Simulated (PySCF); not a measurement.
# What different calculations give for C5H5F (SMILES FC1=CCC=C1)

**Molecular properties.** Dipole moment: 1.90 D (CAM-B3LYP/def2-TZVP, PySCF) [1]. Dipole moment: 1.72 D (PBE/def2-TZVP, PySCF) [1]. Highest occupied level: -7.77 eV (CAM-B3LYP/def2-TZVP, PySCF) [1]. Highest occupied level: -5.40 eV (PBE/def2-TZVP, PySCF) [1]. Mean static polarisability: 54.6 bohr³ (CAM-B3LYP/def2-TZVP, PySCF) [1]. Mean static polarisability: 56.3 bohr³ (PBE/def2-TZVP, PySCF) [1]. Orbital gap: 8.23 eV (CAM-B3LYP/def2-TZVP, PySCF) [1]. Orbital gap: 3.82 eV (PBE/def2-TZVP, PySCF) [1].

[1] gas phase, geometry PBE0-D3(BJ)/def2-SVP.

Read each number with its level of theory.
